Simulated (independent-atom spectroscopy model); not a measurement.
## X-ray fluorescence of Yb₂CdS₄

Material: Yb₂CdS₄, density 5.743 g/cm³ (from a cell in the Crystallography Open Database). Calculated with the Sherman equation for a thick sample under monochromatic light: primary fluorescence only, ideal detector. Only a fixed set of main lines is modelled (Kα, Kβ; from Sc Lℓ, Lη, Lα, Lβ1-4,6,15, Lγ1-3; from Gd Mα and Mβ, which are rough), and Siegbahn partners within 80 eV are merged at their weighted mean. Lines under 1 keV or 0.3 % are left out.

Conditions: 40 keV photons, incidence 60°, take-off 40° from the surface.

```tsv
energy (keV)	assignment	relative intensity	depth (μm)
7.411	Yb Lα1,2	4.5	5.9
8.313	Yb Lβ4	1.3	7.9
8.402	Yb Lβ1	4.0	8.1
8.537	Yb Lβ3	1.8	8.5
8.757	Yb Lβ2,15	1.2	9.0
9.780	Yb Lγ1	0.55	6.4
10.121	Yb Lγ2,3	0.49	5.4
22.984	Cd Kα2	52.2	34
23.174	Cd Kα1	100.0	34
26.083	Cd Kβ1,3	35.1	44
26.644	Cd Kβ2	6.5	46
```

The depth is the 1/e sampling depth of each line in this geometry.

Q: How do the shares of the listed intensity compare with the atomic fractions?

A: Cd: 93.4 % of the intensity, 14.3 % of the atoms; Yb: 6.6 % of the intensity, 28.6 % of the atoms. Excitation, fluorescence yield and absorption in the matrix differ from line to line. No peak is listed for S (not excited, outside the range or under the cut).
